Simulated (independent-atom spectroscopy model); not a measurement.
Model calculation of the angle-resolved photoelectron peak ratio of a uniform film on a substrate, with effective attenuation lengths from TPP-2M inelastic mean free paths (nominal band gaps) corrected for elastic scattering by the single-scattering albedo, Dirac-Hartree-Slater cross sections, magic-angle geometry in the dipole approximation. Angles are from the surface normal. Film TiN (5.21 g/cm³) on SiC (3.21 g/cm³), photon energy 5414.7 eV, peaks Ti 1s (film) and Si 1s (substrate).

Attenuation lengths: 0.817 nm for the film peak in the film, 4.87 nm for the substrate peak in the film and 5.94 nm in the substrate.

**Question.** The model is R = R∞·[1 − exp(−d/(L_f cos θ))]/exp(−d/(L_s cos θ)), with L_f and L_s the lengths of the film and substrate peaks in the film, and R∞ = 0.6833 the ratio of the two bulk signals. How thick is the film?

```csv
emission angle (°),film/substrate ratio
0,0.911
10,0.920
20,0.948
30,0.999
40,1.08
45,1.14
50,1.22
55,1.33
```

**Answer.** d = 1.9 nm. At normal emission 1 − exp(−d/L_f) = 0.902 and exp(−d/L_s) = 0.677, which gives R ≈ 0.911.
